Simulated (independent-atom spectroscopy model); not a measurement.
**Simulated characterisation of Sr₂MgIrO₆**

Density 6.392 g/cm³ (from a DFT-relaxed cell); formula mass 488 g/mol; mass fractions Sr 35.9 %, Mg 5.0 %, Ir 39.4 %, O 19.7 %.

**X-ray fluorescence.** Calculated with the Sherman equation for a thick sample under monochromatic light: primary fluorescence only, ideal detector. Only a fixed set of main lines is modelled (Kα, Kβ; from Sc Lℓ, Lη, Lα, Lβ1-4,6,15, Lγ1-3; from Gd Mα and Mβ, which are rough), and Siegbahn partners within 80 eV are merged at their weighted mean. Lines under 1 keV or 0.3 % are left out.

Conditions: 20.216 keV photons, incidence 45°, take-off 45° from the surface.

```csv
energy (keV),assignment,relative intensity,depth (μm)
1.806,"Sr Lα1,2",0.39,0.94
1.979,"Ir Mα1,2",0.31,0.66
8.041,Ir Lℓ,0.97,6.5
9.167,"Ir Lα1,2",25.1,8.2
9.650,Ir Lη,0.43,8.9
10.510,Ir Lβ4,2.6,10
10.525,Ir Lβ6,0.37,10
10.708,Ir Lβ1,18.6,10
10.868,Ir Lβ3,3.2,11
10.919,"Ir Lβ2,15",6.0,11
12.513,Ir Lγ1,3.1,8.9
12.841,Ir Lγ2,0.51,7.9
12.924,Ir Lγ3,0.66,8.0
14.142,"Sr Kα1,2",100.0,8.5
15.832,"Sr Kβ1,3",18.7,10
16.085,Sr Kβ2,2.5,10
```

The depth is the 1/e sampling depth of each line in this geometry.

**Core-loss edges.** Simulated for a thin specimen: atoms × partial cross section (first Born approximation, Dirac-Hartree-Slater continuum), single scattering, no white lines or giant resonances. Listed are K, p, d and f edges from 35 to 3200 eV; where a pair is split by more than 0.35 of the window only the lower edge is given, and overlap of windows is ignored.

Conditions: 200 keV beam, collection semi-angle 20 mrad, window 200 eV.

```
edge (eV)  assignment  relative intensity  cross section (b)
       48     Ir O2,3                48.5             113000
       49     Mg L2,3               100.0             233000
       61     Ir N6,7                51.1             119000
      134     Sr M4,5                90.3             105000
      270     Sr M2,3                 9.2              10800
      296     Ir N4,5                 2.9               6790
      496       Ir N3                0.73               1700
      532         O K                 7.1               2760
     1303        Mg K                0.18                412
     1940     Sr L2,3                0.42                484
     2040       Ir M5                0.21                488
     2551       Ir M3               0.040               92.4
```

**Photon attenuation.** Mixture-rule values, computed from tabulated elemental coefficients (Elam et al. 2002): photoabsorption, coherent and incoherent scattering.

```
hν (keV)  μ/ρ (cm²/g)  half-value layer (mm)  photo (%)  coherent (%)  incoherent (%)
   8.048        119.2                0.00910       97.3           2.7             0.1
    15.2        66.14                 0.0164       97.3           2.5             0.1
      20        52.09                 0.0208       97.5           2.3             0.2
      30        17.90                 0.0606       95.5           3.8             0.6
   59.54        2.908                  0.373       87.5           8.3             4.2
     150       0.8406                   1.29       81.0           5.9            13.1
     200       0.4439                   2.44       70.3           6.6            23.1
     203       0.4303                   2.52       69.6           6.6            23.8
     300       0.2101                   5.16       50.2           6.6            43.2
```

**Photoelectron survey.** Peak areas are calculated for a homogeneous solid (computed cross sections, dipole angular factors, TPP-2M paths, tabulated binding energies of the elements, no chemical shifts). The TPP-2M gap parameter is set to 0, which shortens the paths if the solid is an insulator. At this photon energy non-dipole terms are ignored and TPP-2M is extrapolated. Listed are full shells bound by more than 14 eV, with kinetic energy above 150 eV and area above 1 % of the strongest (a doublet is listed only if both partners pass the cuts on binding and kinetic energy, and then whole if its stronger partner passes 1 %); Auger lines and the 2s levels of N, O and F are left out, and shallow levels are bands in real solids.

Conditions: photon energy 2984.3 eV, 54.7° between source and analyser.

Peaks as binding energy (eV) (assignment, relative intensity): 20.1 (Sr 4p3/2, 3.0), 21.6 (Sr 4p1/2, 1.6), 38.9 (Sr 4s, 2.3), 48.0 (Ir 5p3/2, 4.4), 60.8 (Ir 4f7/2, 10.9), 63.0 (Ir 5p1/2, 2.2), 63.8 (Ir 4f5/2, 8.7), 88.6 (Mg 2s, 1.5), 95.2 (Ir 5s, 2.1), 134.2 (Sr 3d5/2, 8.1), 136.0 (Sr 3d3/2, 5.7), 270.0 (Sr 3p3/2, 24.6), 280.3 (Sr 3p1/2, 13.1), 296.3 (Ir 4d5/2, 34.5), 311.9 (Ir 4d3/2, 24.7), 358.7 (Sr 3s, 14.4), 495.8 (Ir 4p3/2, 23.6), 532.0 (O 1s, 31.5), 577.8 (Ir 4p1/2, 10.8), 691.1 (Ir 4s, 8.4), 1303.0 (Mg 1s, 17.9), 1940.0 (Sr 2p3/2, 97.1), 2007.0 (Sr 2p1/2, 49.2), 2040.0 (Ir 3d5/2, 100.0), 2116.0 (Ir 3d3/2, 67.0), 2216.0 (Sr 2s, 29.0).
